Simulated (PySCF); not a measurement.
A molecule has these computed properties:

dipole moment (B3LYP/def2-TZVP, PySCF; gas phase, geometry PBE0-D3(BJ)/def2-SVP): 1.97 D
orbital gap (B3LYP/def2-TZVP, PySCF; gas phase, geometry PBE0-D3(BJ)/def2-SVP): 6.53 eV
mean static polarisability (PBE/def2-TZVP, PySCF; gas phase, geometry PBE0-D3(BJ)/def2-SVP): 65.3 bohr³
highest occupied level (B3LYP/def2-TZVP, PySCF; gas phase, geometry PBE0-D3(BJ)/def2-SVP): -6.55 eV
dipole moment (PBE/def2-TZVP, PySCF; gas phase, geometry PBE0-D3(BJ)/def2-SVP): 1.85 D
orbital gap (PBE/def2-TZVP, PySCF; gas phase, geometry PBE0-D3(BJ)/def2-SVP): 4.66 eV
highest occupied level (PBE/def2-TZVP, PySCF; gas phase, geometry PBE0-D3(BJ)/def2-SVP): -5.44 eV
mean static polarisability (B3LYP/def2-TZVP, PySCF; gas phase, geometry PBE0-D3(BJ)/def2-SVP): 63.7 bohr³

Q: Which substance is it?
(A) C4H3FO2 (SMILES O=C1C=C(F)OC1)
(B) C5H10O (SMILES C[C@H]1CCOC1)
(C) C5H8O (SMILES CC=C1COC1)
(D) CH2FNO2Si (SMILES N#CO[Si@@H](O)F)

A: C, C5H8O (SMILES CC=C1COC1). The others differ: C5H10O (SMILES C[C@H]1CCOC1) has orbital gap 5.76 eV (PBE/def2-TZVP, PySCF; gas phase, geometry r2SCAN-D4/def2-SVP) and orbital gap 7.58 eV (B3LYP/def2-TZVP, PySCF; gas phase, geometry r2SCAN-D4/def2-SVP); C4H3FO2 (SMILES O=C1C=C(F)OC1) has mean static polarisability 50.8 bohr³ (B3LYP/def2-TZVP, PySCF) and mean static polarisability 52.1 bohr³ (PBE/def2-TZVP, PySCF); CH2FNO2Si (SMILES N#CO[Si@@H](O)F) has orbital gap 6.47 eV (PBE/def2-TZVP, PySCF; gas phase, geometry B3LYP-D3(BJ)/def2-SVP) and highest occupied level -7.50 eV (PBE/def2-TZVP, PySCF; gas phase, geometry B3LYP-D3(BJ)/def2-SVP).
